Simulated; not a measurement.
Mg₂Ge (anti-fluorite)

```
Mg2Ge
1.0
    0.00000     3.18361     3.18361
    3.18361     0.00000     3.18361
    3.18361     3.18361     0.00000
Ge Mg
1 2
Direct
  0.00000   0.00000   0.00000
  0.25000   0.25000   0.25000
  0.75000   0.75000   0.75000
```

In this cell atom 3 (Mg, nearest neighbour Ge at 2.757 Å; its periodic images, 4.5 Å or more away, move with it) is moved by u·(1.000, 0.000, 0.000) + v·(0.000, 0.000, 1.000); the rest is frozen.

Level of theory: r2SCAN (plane waves to 500 eV, PAW, scalar-relativistic). k mesh 7×7×7 (Γ-centred), Fermi-Dirac smearing 0.05 eV. Energies are smeared free energies. Points where atoms come too close for the PAW data are left out (x in tables, blank in figures). As the smearing reaches across the gap at some points, energies and forces of such displacements shift with the k mesh and the smearing. Mg2Ge was relaxed with its symmetry unable to fall. The last digit holds for this mesh only.

Changes of ΔE (meV/cell) from the point u = 0.000 Å, v = 0.000 Å when one coordinate moves alone (two changes are said to add if the coupling is within 5 % of the smaller one, nearly so within 20 %):

| point | change |
|---|---|
| u = 0.000 Å, v = -0.910 Å | 2064.3 |
| u = 0.000 Å, v = -0.607 Å | 850.3 |
| u = 0.000 Å, v = -0.303 Å | 203.7 |
| u = -0.910 Å, v = 0.000 Å | 2064.3 |
| u = -0.607 Å, v = 0.000 Å | 850.3 |
| u = -0.303 Å, v = 0.000 Å | 203.7 |
| u = 0.303 Å, v = 0.000 Å | 203.7 |
| u = 0.607 Å, v = 0.000 Å | 850.3 |
| u = 0.910 Å, v = 0.000 Å | 2064.3 |
| u = 0.000 Å, v = 0.303 Å | 203.7 |
| u = 0.000 Å, v = 0.607 Å | 850.3 |
| u = 0.000 Å, v = 0.910 Å | 2064.3 |

Question: Do the two effects add at u = -0.303 Å, v = -0.607 Å? Give the computed change.

Answer: The sum of the single changes is 203.7 + (850.3) = 1054.0; the calculation gives 1110.7, so the coupling contributes 56.7 (over 20 % of the smaller single change, not additive).

Question: What is the change at u = 0.910 Å, v = -0.303 Å, where both move, and how far is it from the sum?

Answer: The sum of the single changes is 2064.3 + (203.7) = 2268.0; the calculation gives 2372.5, so the coupling contributes 104.5 (over 20 % of the smaller single change, not additive).

(A displaced cell: forces are minus the slopes of the energy, force constants its curvatures, and phonons follow from these.)
